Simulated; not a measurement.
The relaxed structure here is a generated cell of TiSi2: the first start was made by placing the elements on the sites of a structure type, and the end was not matched to a known phase here, so it may be hypothetical. Known forms of TiSi2 include space group No. 63, 70.

The end point of a relaxation of TiSi2. Space group Fm-3m (No. 225), fluorite type. These are r2SCAN (plane waves to 500 eV, PAW, scalar-relativistic) values and carry that method's errors.

```xyz
3
Lattice="0.0000 2.9657 2.9657 2.9657 0.0000 2.9657 2.9657 2.9657 0.0000" Properties=species:S:1:pos:R:3 pbc="T T T"
Ti     0.0000     0.0000     0.0000
Si     1.4829     1.4829     1.4829
Si     4.4486     4.4486     4.4486
```

```json
{
  "volume_per_atom": "17.39 Å³",
  "band_gap": "zero (metallic)",
  "Density of states at the Fermi level": "about 1.2 states/eV/atom (0.05 eV Fermi–Dirac broadening, 14×14×14 k-mesh)",
  "shortest_distances": "Si–Ti 2.57 Å; Si–Si 2.97 Å",
  "k-mesh": "14×14×14"
}
```

No spin polarisation in the result. A magnetic state may lie lower.

The run could not lower the symmetry of its start; a shaken copy of this end point relaxes with r2SCAN to C2/m (No. 12), 0.57 eV/atom lower.
